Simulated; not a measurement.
Relaxed-ion elastic tensor of Zr (bcc (W type), Im-3m) in GPa (Voigt order), PBE in a plane-wave PAW code; density 6.63 g/cm³, 22.84 Å³ per atom.

```
80.0  91.6  91.6   0.0   0.0   0.0
91.6  80.0  91.6   0.0   0.0   0.0
91.6  91.6  80.0   0.0   0.0   0.0
 0.0   0.0   0.0  31.2   0.0   0.0
 0.0   0.0   0.0   0.0  31.2   0.0
 0.0   0.0   0.0   0.0   0.0  31.2
```

Is the crystal mechanically stable?

No: the smallest eigenvalue of C is -11.6 GPa.

This is a known high-temperature phase of the composition, computed here at zero pressure and temperature. The cell was relaxed with PBE under the symmetry of its start. At this level the phase is mechanically unstable. No spin polarisation was allowed. As this level gives no gap, shear constants depend on the k-mesh and smearing (Fermi–Dirac, 0.1 eV here).

Potentials: the later of the program's two PAW sets.
